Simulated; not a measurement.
Input file for the program:

Input:
```yaml
crystal:
  lattice:
    - [1.55663, -4.73324, 0.0]
    - [1.55663, 4.73324, 0.0]
    - [0.0, 0.0, 3.90681]
  atoms:
    - { symbol: Mo, position: [0.639, 0.361, 0.25] }
    - { symbol: Pd, position: [0.918, 0.082, 0.25] }
    - { symbol: Mo, position: [0.361, 0.639, 0.75] }
    - { symbol: Pd, position: [0.082, 0.918, 0.75] }
kpoints:
  mp_grid: { grid: [11, 11, 9] }
basis: { xc_grid: 2 }
hamiltonian:
  xc: pbesol
  pseudopotentials: { paw: { folder: ./paw }, kind: paw }
scf:
  occupations: { method: gaussian, width: 0.1 }
relax:
  f_tol: 0.02
  max_steps: 150
  cell: {}
output: { eigenvalues: true }
```

Output (shortened):

```
Pseudopotential: Mo, paw, valence charge 14
Pseudopotential: Pd, paw, valence charge 18
Functional definition: PBEsol
Crystal: 4 atoms, lattice volume = 57.570 Å³
Basis set: ecut = 420 eV, 1131 PW (Γ), exchange–correlation on 72×72×54 points (8 copies of the dense FFT grid, shifted against one another)
Bands: 39, of which v1, the nominal top of the filled ones, is band 32 counted from 1 (31 counted from 0)
Symmetry: 8 space group operations
Space group: Cmcm (ITA 63), of the structure as read, at distance tolerance 3.9e-5 Å
k-points: 180 of 1089
SCF 1 converged in 9 iterations: F = -23605.752659 eV  dr2 = 4.51e-9
relax step   1: F+E_penalty+E_count = -23605.75265872 eV  Δ(F+E_penalty+E_count) = +0.000e0 eV  max|allowed force component| = 2.730e0 eV/Å  Δτ_max = 0.0000 Å  P = +26.670 GPa  Ω = 57.570 Å³  (9 SCF iters, dr2 threshold 1.00e-7 eV, accepted)
Crystal: 4 atoms, lattice volume = 62.486 Å³
Basis set: ecut = 420 eV, 1229 PW (Γ), exchange–correlation on 72×72×54 points (8 copies of the dense FFT grid, shifted against one another)
SCF 2 converged in 7 iterations: F = -23606.713960 eV  dr2 = 2.30e-8
relax step   2: F+E_penalty+E_count = -23606.71395957 eV  Δ(F+E_penalty+E_count) = -9.613e-1 eV  max|allowed force component| = 7.350e-1 eV/Å  Δτ_max = 0.1318 Å  P = -2.638 GPa  Ω = 62.486 Å³  energy of the carried Pulay correction = -1.436e-3 eV  (7 SCF …
Crystal: 4 atoms, lattice volume = 61.492 Å³
Basis set: ecut = 420 eV, 1197 PW (Γ), exchange–correlation on 72×72×54 points (8 copies of the dense FFT grid, shifted against one another)
SCF 3 converged in 6 iterations: F = -23607.329250 eV  dr2 = 3.98e-7
relax step   3: F+E_penalty+E_count = -23607.32925032 eV  Δ(F+E_penalty+E_count) = -6.153e-1 eV  max|allowed force component| = 4.204e-1 eV/Å  Δτ_max = 0.0896 Å  P = -3.513 GPa  Ω = 61.492 Å³  energy of the carried Pulay correction = -1.155e-3 eV  (6 SCF …
Crystal: 4 atoms, lattice volume = 60.282 Å³
Basis set: ecut = 420 eV, 1163 PW (Γ), exchange–correlation on 72×72×54 points (8 copies of the dense FFT grid, shifted against one another)
SCF 4 converged in 6 iterations: F = -23607.926821 eV  dr2 = 1.70e-7
relax step   4: F+E_penalty+E_count = -23607.92682072 eV  Δ(F+E_penalty+E_count) = -5.976e-1 eV  max|allowed force component| = 3.900e-1 eV/Å  Δτ_max = 0.0591 Å  P = -2.586 GPa  Ω = 60.282 Å³  energy of the carried Pulay correction = -8.069e-4 eV  (6 SCF …
Crystal: 4 atoms, lattice volume = 58.838 Å³
Basis set: ecut = 420 eV, 1139 PW (Γ), exchange–correlation on 72×72×54 points (8 copies of the dense FFT grid, shifted against one another)
SCF 5 converged in 6 iterations: F = -23608.305651 eV  dr2 = 1.04e-7
relax step   5: F+E_penalty+E_count = -23608.30565051 eV  Δ(F+E_penalty+E_count) = -3.788e-1 eV  max|allowed force component| = 3.285e-1 eV/Å  Δτ_max = 0.0137 Å  P = +1.544 GPa  Ω = 58.838 Å³  energy of the carried Pulay correction = -3.819e-4 eV  (6 SCF …
Crystal: 4 atoms, lattice volume = 58.712 Å³
SCF 6 converged in 6 iterations: F = -23608.349130 eV  dr2 = 1.66e-7
relax step   6: F+E_penalty+E_count = -23608.34912989 eV  Δ(F+E_penalty+E_count) = -4.348e-2 eV  max|allowed force component| = 4.529e-2 eV/Å  Δτ_max = 0.0322 Å  P = +2.079 GPa  Ω = 58.712 Å³  energy of the carried Pulay correction = -3.441e-4 eV  (6 SCF …
Crystal: 4 atoms, lattice volume = 60.107 Å³
Basis set: ecut = 420 eV, 1159 PW (Γ), exchange–correlation on 72×72×54 points (8 copies of the dense FFT grid, shifted against one another)
SCF 7 converged in 6 iterations: F = -23608.342508 eV  dr2 = 4.73e-8
relax step   7: F+E_penalty+E_count = -23608.34250814 eV  Δ(F+E_penalty+E_count) = +6.622e-3 eV  max|allowed force component| = 5.358e-2 eV/Å  Δτ_max = 0.0025 Å  P = -3.949 GPa  Ω = 60.107 Å³  energy of the carried Pulay correction = -7.558e-4 eV  (6 SCF …
Crystal: 4 atoms, lattice volume = 59.081 Å³
Basis set: ecut = 420 eV, 1143 PW (Γ), exchange–correlation on 72×72×54 points (8 copies of the dense FFT grid, shifted against one another)
SCF 8 converged in 8 iterations: F = -23608.354860 eV  dr2 = 3.01e-11
relax step   8: F+E_penalty+E_count = -23608.35486037 eV  Δ(F+E_penalty+E_count) = -5.730e-3 eV  max|allowed force component| = 1.860e-2 eV/Å  Δτ_max = 0.0025 Å  P = +0.363 GPa  Ω = 59.081 Å³  energy of the carried Pulay correction = -4.542e-4 eV  (8 SCF iters, accepted)
Crystal: 4 atoms, lattice volume = 59.162 Å³
SCF 9 converged in 6 iterations: F = -23608.355288 eV  dr2 = 9.23e-10
relax step   9: F+E_penalty+E_count = -23608.35528759 eV  Δ(F+E_penalty+E_count) = -4.272e-4 eV  max|allowed force component| = 8.241e-3 eV/Å  Δτ_max = 0.0027 Å  P = +0.008 GPa  Ω = 59.162 Å³  energy of the carried Pulay correction = -4.782e-4 eV  (6 SCF …
Crystal: 4 atoms, lattice volume = 59.162 Å³
Basis set: ecut = 420 eV, 1139 PW (Γ), exchange–correlation on 80×80×60 points (8 copies of the dense FFT grid, shifted against one another)
SCF 10 converged in 6 iterations: F = -23608.359803 eV  dr2 = 2.32e-11
relax step  10: F+E_penalty+E_count = -23608.35980290 eV  Δ(F+E_penalty+E_count) = -4.515e-3 eV  max|allowed force component| = 8.181e-3 eV/Å  Δτ_max = 0.0000 Å  P = +0.229 GPa  Ω = 59.162 Å³  stress off target by 3.25e-1 GPa  SCF on the basis re-selected at …
Crystal: 4 atoms, lattice volume = 59.219 Å³
Basis set: ecut = 420 eV, 1143 PW (Γ), exchange–correlation on 80×80×60 points (8 copies of the dense FFT grid, shifted against one another)
SCF 11 converged in 6 iterations: F = -23608.359860 eV  dr2 = 1.81e-10
relax step  11: F+E_penalty+E_count = -23608.35985956 eV  Δ(F+E_penalty+E_count) = -5.666e-5 eV  max|allowed force component| = 1.880e-3 eV/Å  Δτ_max = 0.0005 Å  P = -0.014 GPa  Ω = 59.219 Å³  energy of the carried Pulay correction = -1.279e-5 eV  (6 SCF …
Crystal: 4 atoms, lattice volume = 59.219 Å³
SCF 12 converged in 8 iterations: F = -23608.359873 eV  dr2 = 1.16e-16
relax step  12: F+E_penalty+E_count = -23608.35987278 eV  Δ(F+E_penalty+E_count) = -1.322e-5 eV  max|allowed force component| = 1.877e-3 eV/Å  Δτ_max = 0.0000 Å  P = -0.015 GPa  Ω = 59.219 Å³  stress off target by 3.05e-2 GPa  SCF on the basis re-selected at …
SCF converged after 8 iterations
Stability not checked: this state was not tested for a lower state beside it, because too few of the mixer's solves of this state at the end of the SCF gave a …
Free energy (F): -23608.359873 eV
Harris-Foulkes:  -23608.359873 eV  (|F-HF|=0.00e0)
Internal energy: -23608.343278 eV  (E = F + TS)
E sigma→0 (E₀):  -23608.351576 eV
Entropy (-TS):   -0.016594 eV (-4.149 meV/atom)
Fermi energy:    21.029917 eV
--- Per-component energies (eV) ---
  E_band       = -364.340359
  E_kinetic    = 1740.989603
  E_local      = -5381.339141  (includes V_loc(G=0)·N_el)
  E_nonlocal   = 1041.738361
  E_hartree    = 2097.995185
  E_xc         = -627.902648
  E_vxc        = -790.758508  (∫ρ·V_xc dr)
  E_paw        = -13796.277268  (= ΣΔE_a)
  E_vpaw       = -1170.961576  (= ΣTr[D̂ρ^β])
  E_aug_tail   = 0.000532  (compensation charges beyond the density's cutoff)
  E_ewald      = -8684.571553
  E_core_change = 1.023650  (= ΣΔE_core)
  E_smearing   = -0.016594  (= −TS)
  E_closure    = 0.000000  (closes the sum)
  Σ components = -23608.359873   (vs F -23608.359873, Δ=0.00e0)
--- Forces (eV/Å), atoms counted from 1 ---
  atom   1  Mo     0.00000000    -0.00136188     0.00000000
  atom   2  Pd     0.00000000    -0.00187711     0.00000000
  atom   3  Mo     0.00000000     0.00136188     0.00000000
  atom   4  Pd     0.00000000     0.00187711     0.00000000
  max |Σ_I F_I| component: 0.00e0 eV/Å
--- Stress (GPa, compression-positive) ---
       -0.003285       0.000000       0.000000
        0.000000      -0.009983       0.000000
        0.000000       0.000000      -0.030472
  P = ⅓ Tr σ = -0.0146 GPa (-0.146 kbar)
--- Band table (eV; the first three rows and the last of 180) ---
  k-point 0: bands = ["-63.8796", "-63.8394", "-39.8573", "-39.7809", "-29.7893", "-29.6709", "-29.5744", "-29.5216", "-29.3604", "-29.3251", "-14.0983", "-14.0231", "-13.8395", "-13.7170", "-13.2414", "-13.1468", "13.4235", "15.1214", "15.5589", "16.1325", …
  k-point 1: bands = ["-63.8784", "-63.8406", "-39.8551", "-39.7833", "-29.7868", "-29.6772", "-29.5715", "-29.5203", "-29.3593", "-29.3262", "-14.1017", "-14.0277", "-13.8308", "-13.7192", "-13.2387", "-13.1497", "13.5588", "15.1619", "15.5942", "15.7901", …
  k-point 2: bands = ["-63.8749", "-63.8441", "-39.8487", "-39.7902", "-29.7796", "-29.6933", "-29.5632", "-29.5184", "-29.3562", "-29.3292", "-14.1078", "-14.0410", "-13.8094", "-13.7253", "-13.2307", "-13.1582", "13.9458", "15.2266", "15.4920", "15.6837", …
  k-point 179: bands = ["-63.8630", "-63.8560", "-39.8271", "-39.8136", "-29.7496", "-29.7309", "-29.5383", "-29.5281", "-29.3457", "-29.3396", "-14.1139", "-14.0962", "-13.7610", "-13.7415", "-13.2028", "-13.1866", "15.3918", "15.4919", "15.9228", "16.0900", …
--- Relaxed structure (10 steps of the walk, 9 accepted, 2 SCFs on fresh bases) ---
  F+E_penalty+E_count = -23608.35987278 eV   max|allowed force component| = 1.877e-3 eV/Å   (the final SCF, on the basis selected at the relaxed cell)
  cell:  # Å, volume = 59.2195 Å³
    - [1.3156844140104937, -5.2294107281764015, 0.0]
    - [1.3156844140104937, 5.2294107281764015, 0.0]
    - [0.0, 0.0, 4.303583485257854]
  atoms:
    - { symbol: Mo, position: [0.6732093292638119, 0.32679067073618806, 0.25] }
    - { symbol: Pd, position: [0.9307674652820835, 0.06923253471791646, 0.25] }
    - { symbol: Mo, position: [0.32679067073618806, 0.6732093292638119, 0.75] }
    - { symbol: Pd, position: [0.06923253471791646, 0.9307674652820835, 0.75] }
```

Cost: very roughly 6 core-minutes on shared cores.

The start of the workflow was typed in or built on a structure type; neither database checked (COD, Materials Project) lists it. Its standing as an ambient phase is unchecked. The cell was relaxed with PBEsol under the symmetry of its start; whether a distortion lowers the energy is not shown. The run is not spin-polarised. Spin–orbit coupling is left out wherever it is not named.

Potentials: the earlier of the program's two PAW sets. The files were generated under PBE; for other functionals the program regenerates the frozen cores, and for LDA and PBEsol the local potential too.

The program is a plane-wave DFT code.
